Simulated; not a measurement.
Input:

Input:
```yaml
crystal:
  lattice:
    - [3.2185332941, 0.0, 0.0]
    - [-1.6092666471, 2.7873315957, 0.0]
    - [0.0, 0.0, 5.2432052196]
  atoms:
    - { symbol: Ga, position: [0.6666666667, 0.3333333333, 0.4991189883] }
    - { symbol: Ga, position: [0.3333333333, 0.6666666667, 0.9991189883] }
    - { symbol: N, position: [0.6666666667, 0.3333333333, 0.8758810117] }
    - { symbol: N, position: [0.3333333333, 0.6666666667, 0.3758810117] }
kpoints:
  mp_grid: { grid: [10, 10, 5] }
  band_path:
    path:
      - [[0.0, 0.0, 0.0], [0.5, 0.0, 0.0], [0.3333333333, 0.3333333333, 0.0], [0.0, 0.0, 0.0], [0.0, 0.0, 0.5], [0.5, 0.0, 0.5], [0.3333333333, 0.3333333333, 0.5], [0.0, 0.0, 0.5]]  # Γ-M-K-Γ-A-L-H-A
      - [[0.5, 0.0, 0.5], [0.5, 0.0, 0.0]]  # L-M
      - [[0.3333333333, 0.3333333333, 0.5], [0.3333333333, 0.3333333333, 0.0]]  # H-K
      - [VBM, CBM]
    npoints: 12
basis: { xc_grid: 2 }
hamiltonian:
  xc: pbe
  pseudopotentials: { paw: { folder: ./paw }, kind: paw }
scf:
  n_extra_bands: 8
  convergence: { dr2_threshold: 0.0000000001 }
  occupations: { method: fixed }
checkpoint: { write: static.run }
output:
  forces: true
  stress: true
  eigenvalues: true
  cutoff_correction: 700 eV
  dos:
    e_range: [-15.0, 12.0]
    de: 0.05
    nscf_kmesh: { grid: [15, 15, 8] }
    projected: { site_lists: { cell: [Ga, N] } }
```

Output (shortened):

```
Pseudopotential: Ga, paw, valence charge 13
Pseudopotential: N, paw, valence charge 5
Functional definition: PBE
Crystal: 4 atoms, lattice volume = 47.037 Å³
Basis set: ecut = 420 eV, 941 PW (Γ), exchange–correlation on 48×48×72 points (8 copies of the dense FFT grid, shifted against one another)
Bands: 26, of which v1, the nominal top of the filled ones, is band 18 counted from 1 (17 counted from 0)
Symmetry: 12 space group operations
Space group: P63mc (ITA 186), of the structure as read, at distance tolerance 3.6e-5 Å
k-points: 42 of 500 (time reversal used)
SCF iter   1: F=—  HF=-8337.150906 eV  |F-HF|=—  |Δ(HF+E_count)|=         —  Δρ=1.09e-1  dr2=4.85e0  ethr=3.10e-3  ⟨swp⟩=4.0  Hψ=3696  notcnv=0  defer=151
preconditioner: auto → Resta (q_TF=auto, 2.609 Å⁻¹)
SCF iter   2: F=—  HF=-8335.934932 eV  |F-HF|=—  |Δ(HF+E_count)|=    1.22e0  Δρ=4.57e-2  dr2=4.90e-1  ethr=3.10e-3  ⟨swp⟩=2.1  Hψ=1994  notcnv=0  defer=172
SCF iter   3: F=—  HF=-8335.861107 eV  |F-HF|=—  |Δ(HF+E_count)|=   7.38e-2  Δρ=1.80e-2  dr2=1.08e-1  ethr=1.36e-3  ⟨swp⟩=2.0  Hψ=1090  notcnv=0  defer=244
SCF iter   4: F=—  HF=-8335.848158 eV  |F-HF|=—  |Δ(HF+E_count)|=   1.29e-2  Δρ=3.35e-3  dr2=6.14e-3  ethr=3.00e-4  ⟨swp⟩=2.7  Hψ=1727  notcnv=0  defer=251
SCF iter   5: F=—  HF=-8335.845505 eV  |F-HF|=—  |Δ(HF+E_count)|=   2.65e-3  Δρ=2.52e-3  dr2=1.97e-3  ethr=1.70e-5  ⟨swp⟩=2.0  Hψ=1803  notcnv=0  defer=252
SCF iter   6: F=—  HF=-8335.847259 eV  |F-HF|=—  |Δ(HF+E_count)|=   1.75e-3  Δρ=4.99e-4  dr2=8.65e-5  ethr=5.46e-6  ⟨swp⟩=2.8  Hψ=1813  notcnv=0  defer=252
SCF iter   7: F=—  HF=-8335.847351 eV  |F-HF|=—  |Δ(HF+E_count)|=   9.20e-5  Δρ=6.69e-5  dr2=2.35e-6  ethr=2.40e-7  ⟨swp⟩=2.0  Hψ=1783  notcnv=0  defer=213
SCF iter   8: F=—  HF=-8335.847356 eV  |F-HF|=—  |Δ(HF+E_count)|=   5.00e-6  Δρ=1.54e-5  dr2=6.56e-8  ethr=6.52e-9  ⟨swp⟩=2.0  Hψ=1746  notcnv=0  defer=120
SCF iter  10: F=-8335.847356 eV  HF=-8335.847356 eV  |F-HF|=2.18e-11  |Δ(HF+E_count)|=   3.46e-9  Δρ=4.67e-7  dr2=8.12e-11  ethr=1.00e-12  ⟨swp⟩=8.0  Hψ=6509  notcnv=0
SCF 1 converged in 10 iterations: F = -8335.847356 eV  dr2 = 8.12e-11
NSCF: frozen V_eff on 28 k-points
NSCF: frozen V_eff on 28 k-points
NSCF: frozen V_eff on 22 k-points
NSCF: frozen V_eff on 3 k-points
NSCF: frozen V_eff on 3 k-points
NSCF: frozen V_eff on 3 k-points
NSCF: frozen V_eff on 3 k-points
NSCF: frozen V_eff on 3 k-points
NSCF: frozen V_eff on 3 k-points
NSCF: frozen V_eff on 124 k-points
NSCF: frozen V_eff on 135 k-points
SCF converged after 10 iterations
Free energy (F): -8335.847356 eV
Harris-Foulkes:  -8335.847356 eV  (|F-HF|=2.18e-11)
Internal energy: -8335.847356 eV  (E = F + TS)
E sigma→0 (E₀):  -8335.847356 eV
Estimated correction to a cutoff of 700 eV: -0.009456 eV
Fermi energy:    9.248627 eV
--- Per-component energies (eV) ---
  E_band       = -24.448216
  E_kinetic    = 479.593641
  E_local      = -2878.737138  (includes V_loc(G=0)·N_el)
  E_nonlocal   = -109.533458
  E_hartree    = 1808.633561
  E_xc         = -243.924102
  E_vxc        = -260.932133  (∫ρ·V_xc dr)
  E_paw        = -4249.072989  (= ΣΔE_a)
  E_vpaw       = -872.108084  (= ΣTr[D̂ρ^β])
  E_aug_tail   = 0.001625  (compensation charges beyond the density's cutoff)
  E_ewald      = -3142.808494
  E_smearing   =  0.000000  (= −TS)
  E_closure    = 0.000000  (closes the sum)
  Σ components = -8335.847356   (vs F -8335.847356, Δ=0.00e0)
  [band-id]    e_kinetic+e_local+e_nonlocal+2·e_hartree+e_vxc+e_vpaw+e_augmentation_tail = -24.448427   (vs E_band -24.448216, Δ=-2.11e-4)
--- Forces (eV/Å), atoms counted from 1 ---
  atom   1  Ga     0.00000000     0.00000000     0.00171749
  atom   2  Ga     0.00000000     0.00000000     0.00171749
  atom   3  N      0.00000000     0.00000000    -0.00171820
  atom   4  N      0.00000000     0.00000000    -0.00171820
  max |Σ_I F_I| component: 1.43e-6 eV/Å
--- Stress (GPa, compression-positive) ---
        0.022599       0.000000       0.000000
        0.000000       0.022599       0.000000
        0.000000       0.000000       0.017318
  P = ⅓ Tr σ = 0.0208 GPa (0.208 kbar)
--- Band table (eV; the first three rows and the last of 42) ---
  k-point 0: bands = ["-6.4842", "-5.6804", "-4.2120", "-4.1981", "-4.1981", "-4.1429", "-4.1429", "-3.9706", "-3.9706", "-3.8810", "-3.8810", "-2.6258", "2.3932", "8.2536", "8.2536", "9.2128", "9.2486", "9.2486", "10.9601", "13.3148", "18.2722", "18.9902", …
  k-point 1: bands = ["-6.3769", "-5.7163", "-4.1961", "-4.1961", "-4.1749", "-4.1512", "-4.1512", "-3.9590", "-3.9590", "-3.8868", "-3.8868", "-2.9825", "3.0537", "8.1217", "8.3443", "8.3443", "9.1494", "9.1494", "11.8741", "13.3894", "18.0074", "18.9425", …
  k-point 2: bands = ["-6.1140", "-5.8541", "-4.1872", "-4.1872", "-4.1699", "-4.1699", "-4.0112", "-3.9321", "-3.9321", "-3.9046", "-3.9046", "-3.6015", "4.5701", "6.3692", "8.5859", "8.5859", "8.8936", "8.8936", "12.9791", "13.4461", "17.5749", "17.8140", …
  k-point 41: bands = ["-5.5454", "-5.5320", "-4.1126", "-4.0914", "-4.0798", "-4.0380", "-3.9592", "-3.9566", "-3.9243", "-3.9164", "-2.2991", "-2.1850", "3.2175", "3.3367", "5.0365", "5.7375", "7.5336", "7.8211", "15.3564", "15.4101", "16.4223", "16.9725", …
```

Cost: roughly 40 core-seconds on shared cores.

Space group P6_3mc (wurtzite). Symmetry was held in the PBE relaxation. Scalar-relativistic: spin–orbit coupling is off unless named, which matters more the heavier the elements.

Potentials: the earlier of the program's two PAW sets.

The program is a plane-wave DFT code.
